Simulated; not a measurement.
# Notes on LuSb₂

```
Sb Lu
1.0
     0.00000    4.55407    0.00000
     4.55407    0.00000    0.00000
     2.27704    2.27704   -5.57143
Sb Lu
2 1
Cartesian
  2.2770 4.5541 -2.7857
  4.5541 2.2770 -2.7857
  0.0000 0.0000 0.0000
```

Method: PBE, no spin polarisation; PAW, plane waves to 420 eV, 8×8×8 Γ-centred mesh, fermi-dirac occupations (width 0.1 eV), atoms fixed.

**Electronic structure.** It is a metal, with about 2.2 states/eV a cell as the mean within 0.25 eV of the Fermi level, mostly Sb p (41 %), Lu d (38 %) and Lu s (12 %).
**Formation energy.** -0.02 eV an atom against the elements' usual phases (free molecules for gases, crystals otherwise, with no correction for O₂ or N₂), too near zero to call. Relaxing would lower it.
**Stress.** The pressure is -7.4 GPa (compression positive), so with the atoms held at these fractions the cell would first shrink. The principal stresses -13.1, -4.5, -4.5 GPa differ, so its shape would change too.
**Charges.** Bader charges in e: Lu +1.39, Sb -0.69. In the mean Lu gives up most and Sb takes most.
**Forces.** The forces vanish by the symmetry of the sites.

Origin: a known structure type with other elements, at an estimated volume, so it need not be a known compound.

The run behind this (3 atoms in its input) took 27 s of wall time on one thread (processor not recorded). The program was a development build.
